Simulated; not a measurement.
TiSi (Pnma), relaxed with PBEsol (plane waves, PAW): a = 6.454 Å, b = 3.621 Å, c = 4.964 Å, α = 90.00°, β = 90.00°, γ = 90.00°.

```
Item                                  Result
------------------------------------  ------
ΔH_f (eV/atom)                         -0.85
B₀ by P(V) fit (GPa)                     155
K_Hill (GPa)                             156
G_Hill (GPa)                             104
highest Γ mode, no LO–TO term (cm⁻¹)     463
Θ_D (K)                                  661
```

**Question.** The same phase is relaxed and computed with r²SCAN in the same code. What are the cell and these values now?

**Answer.** a = 6.5057 Å, b = 3.6339 Å, c = 4.9904 Å, α = β = γ = 90.00°.

- ΔH_f (eV/atom) = -0.79
- B₀ by P(V) fit (GPa) = 154
- K_Hill (GPa) = 154
- G_Hill (GPa) = 104
- highest Γ mode, no LO–TO term (cm⁻¹) = 463
- Θ_D (K) = 664

Standing as an ambient phase not checked: TiSi, Pnma (Ti on 4c, Si on 4c). All cells were relaxed under the symmetry of their starts (and spin orders); stability against distortions was not tested throughout. Rows with no word on spin ran without spin polarisation.

Potentials: the earlier of the program's two PAW sets. The files were generated under PBE; for other functionals the program regenerates the frozen cores, and for LDA and PBEsol the local potential too.

The program is a plane-wave DFT code.

Formation energies count from the lowest solids of the elements computed at the same level, not from gases.
